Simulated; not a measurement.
An input:

Input:
```yaml
crystal:
  lattice:
    - [2.8288933383, 0.0, 0.0]
    - [-1.4144466691, 2.4498934955, 0.0]
    - [0.0, 0.0, 9.2085964631]
  atoms:
    - { symbol: Al, position: [0.0, 0.0, 0.0] }
    - { symbol: Al, position: [0.0, 0.0, 0.5] }
    - { symbol: Al, position: [0.3333333333, 0.6666666667, 0.25] }
    - { symbol: Al, position: [0.6666666667, 0.3333333333, 0.75] }
kpoints:
  mp_grid: { grid: [17, 17, 5] }
hamiltonian:
  xc: r2scan
  pseudopotentials: { kind: paw }
scf:
  occupations: { method: gaussian, width: 0.1 }
relax:
  f_tol: 0.01
  max_steps: 60
  cell: { stress_tol: 0.015 }
output: { eigenvalues: true }
```

**Question.** How many symmetry operations and irreducible k-points will the run report?

**Answer.** 24 operations, 99 of 1445 k-points.

**Question.** With a cutoff of 500 eV, how many plane waves at Γ?

**Answer.** 1605.

It took about 30 core-seconds (a rough figure) on shared server cores.

Space group P6_3/mmc (dhcp (α-La type)). The workflow started from a Materials Project entry (that database holds measured and hypothetical structures alike); the Crystallography Open Database copy checked does not list it. It is not the phase usual at ambient conditions (space group No. 225). The r²SCAN relaxation kept the symmetry of its start; its stability against distortions is not shown here.

Potentials: the later of the program's two PAW sets.

The program is a plane-wave DFT code.
